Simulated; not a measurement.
Sn$_{2}$Pt (cubic Laves (MgCu2 type)) was relaxed and computed twice (plane waves, PAW), once with PBEsol and once with r²SCAN.

```csv
,run 1,run 2
cell,"a = b = c = 8.2011 Å, α = β = γ = 90.00°","a = b = c = 8.283 Å, α = β = γ = 90.00°"
ΔH_f (eV/atom),0.67,0.78
```

Problem. Which run used which functional?

Solution. Run 1 is PBEsol, run 2 is r²SCAN.

Constructed cells (a structure type filled with these elements, in neither database checked): Sn2Pt, cubic Laves (MgCu2 type). All cells were relaxed under the symmetry of their starts (and spin orders); stability against distortions was not tested throughout. Rows with no word on spin ran without spin polarisation. Spin–orbit coupling is left out wherever it is not named.

Potentials: the earlier of the program's two PAW sets. The files were generated under PBE; for other functionals the program regenerates the frozen cores, and for LDA and PBEsol the local potential too.

The program is a plane-wave DFT code.

Formation energies count from the lowest solids of the elements computed at the same level, not from gases.
